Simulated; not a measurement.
Relaxed Sn (beta-Sn type, space group I4_1/amd):

```
CELL_PARAMETERS angstrom
     -2.91651     2.91651     1.57919
      2.91651    -2.91651     1.57919
      2.91651     2.91651    -1.57919
ATOMIC_POSITIONS crystal
  Sn 0.75000 0.25000 0.50000
  Sn 0.00000 0.00000 0.00000
```

Two-dimensional scan of atom 1 (Sn, nearest neighbour Sn at 3.022 Å; its periodic images, 3.16 Å or more away, move with it): u runs along (1.000, 0.000, 0.000), v along (0.000, 1.000, 0.000) (Cartesian). Cell and other atoms are fixed.

Calculation: PBEsol (plane waves to 420 eV, PAW, scalar-relativistic). k mesh 13×13×13 (Γ-centred), Fermi-Dirac smearing 0.05 eV. E stands for the smeared free energy. With partly filled bands, energies and forces of such displacements shift with the k mesh and the smearing. Sn was relaxed with its symmetry unable to fall. The last digit holds for this mesh only.

Changes of ΔE (meV/cell) from the point u = 0.000 Å, v = 0.000 Å when one coordinate moves alone (two changes are said to add if the coupling is within 5 % of the smaller one, nearly so within 20 %):

```csv
point,change
"u = 0.000 Å, v = -0.760 Å",1995.6
"u = 0.000 Å, v = -0.380 Å",327.6
"u = -0.760 Å, v = 0.000 Å",1995.6
"u = -0.380 Å, v = 0.000 Å",327.6
"u = 0.380 Å, v = 0.000 Å",327.6
"u = 0.760 Å, v = 0.000 Å",1995.6
"u = 0.000 Å, v = 0.380 Å",327.6
"u = 0.000 Å, v = 0.760 Å",1995.6
```

Q: Do the two effects add at u = 0.760 Å, v = -0.760 Å? Give the computed change.

A: The sum of the single changes is 1995.6 + (1995.6) = 3991.2; the calculation gives 2438.1, so the coupling contributes -1553.1 (over 20 % of the smaller single change, not additive).

Q: What is the change at u = -0.380 Å, v = 0.760 Å, where both move, and how far is it from the sum?

A: The sum of the single changes is 327.6 + (1995.6) = 2323.2; the calculation gives 1963.4, so the coupling contributes -359.8 (over 20 % of the smaller single change, not additive).

(A displaced cell: forces are minus the slopes of the energy, force constants its curvatures, and phonons follow from these.)
